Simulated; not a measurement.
Sb in space group I-43m (No. 217; Sb on 8c) at seven volumes, plane-wave PAW r²SCAN+D4, atoms relaxed at each in a fixed cubic cell. One row is withheld.

```
V (Å³/atom)  P (GPa)  gap on the k-mesh (eV)
-----------  -------  ----------------------
38.261          1.03                    0.83
39.522          0.60                    0.99
40.784             ?                       ?
42.045          0.00                    1.29
43.306         -0.18                    1.43
44.568         -0.38                    1.55
45.829         -0.52                    1.66
```

Problem. Fit the shown pressures and predict the withheld one.

Solution. P = (3/2)B₀(x^(7/2) − x^(5/2))[1 + (3/4)(B′ − 4)(x − 1)] with x = (V₀/V)^(2/3). Least squares on the six rows gives V₀ = 42.101 Å³/atom, B₀ = 7.9 GPa, B′ = 6.31. At V = 40.784, x = 1.0214 and P = 0.28 GPa. The run itself gave 0.31 GPa.

Problem. Do the same for the gap.

Solution. A parabola in y = ln(V/V₀) gives E_g = 1.30 + (4.6)y + (-4)y² eV; at y = -0.0318 that is 1.15 eV. The run gave 1.16 eV.

The start of the workflow was typed in or built on a structure type; neither database checked (COD, Materials Project) lists it. It is not the phase usual at ambient conditions (space group No. 166). The r²SCAN+D4 relaxation kept the symmetry of its start; its stability against distortions is not shown here. The volume moved by 16 % from the start of the relaxation. Scalar-relativistic: spin–orbit coupling is off unless named, which matters more the heavier the elements.

Potentials: the earlier of the program's two PAW sets. The files were generated under PBE; for other functionals the program regenerates the frozen cores, and for LDA and PBEsol the local potential too.
